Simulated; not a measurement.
The relaxed structure here is a generated cell of WS2: the first start was made by placing the elements on the sites of a structure type, and the end was not matched to a known phase here, so it may be hypothetical. Known forms of WS2 include space group No. 194.

A relaxed structure of WS$_{2}$. Space group P2₁/m (No. 11). Computed with PBEsol (plane waves to 420 eV, PAW, scalar-relativistic).

```xyz
6
Lattice="4.7204 0.0000 0.0000 0.0000 3.2149 0.0000 -2.1785 0.0000 6.2268" Properties=species:S:1:pos:R:3 pbc="T T T"
S      3.5293     2.4112     0.4267
S     -0.9873     0.8037     5.8001
S      0.0597     0.8037     2.7490
S      2.4823     2.4112     3.4778
W      1.3024     0.8037     4.8312
W      1.2395     2.4112     1.3956
```

```json
{
  "volume_per_atom": "15.75 Å³",
  "band_gap": "no gap (metallic)",
  "Density of states at the Fermi level": "about 0.27 states/eV/atom (0.05 eV Fermi–Dirac broadening, 11×14×8 k-mesh)",
  "shortest_distances": "S–W 2.41 Å; S–S 2.90 Å; W–W 3.21 Å",
  "k-mesh": "11×14×8"
}
```

Band energies at high-symmetry points (eV from the Fermi level; labels of this space group; no spin-orbit coupling), from −5 eV up to 2.3 eV:

```tsv
point	energies
Γ	-4.81 -3.67 -3.22 -3.02 -2.89 -2.33 -1.72 -1.60 -1.54 -0.16 0.09 1.36 1.92 2.05 2.08
Z	-4.61 -4.61 -4.14 -4.14 -3.74 -3.74 -0.83 -0.83 1.59 1.59
D	-4.93 -4.93 -3.47 -3.47 -3.11 -3.11 -0.21 -0.21 0.87 0.87 2.23 2.23
B	-4.36 -4.32 -4.23 -2.40 -2.10 -1.59 -1.28 -1.18 0.53 0.66 1.32 1.47 1.95 2.19
A	-4.42 -4.28 -4.09 -2.98 -2.60 -2.22 -1.86 -0.96 -0.81 0.94 1.03 1.31 1.40 1.65
E	-4.26 -4.26 -3.90 -3.90 -2.34 -2.34 0.22 0.22 0.96 0.96
C2	-4.31 -4.31 -3.71 -3.71 -1.87 -1.87 -0.80 -0.80 1.33 1.33 2.12 2.12
Y2	-4.65 -3.92 -3.60 -3.38 -2.97 -2.53 -2.26 -2.12 -1.69 -1.28 -0.04 0.46 1.39 2.14
```

No spin polarisation in the result.

It was reached from a disturbed copy of a P4/nmm (No. 129) cell, against which it lies -0.53 eV/atom.
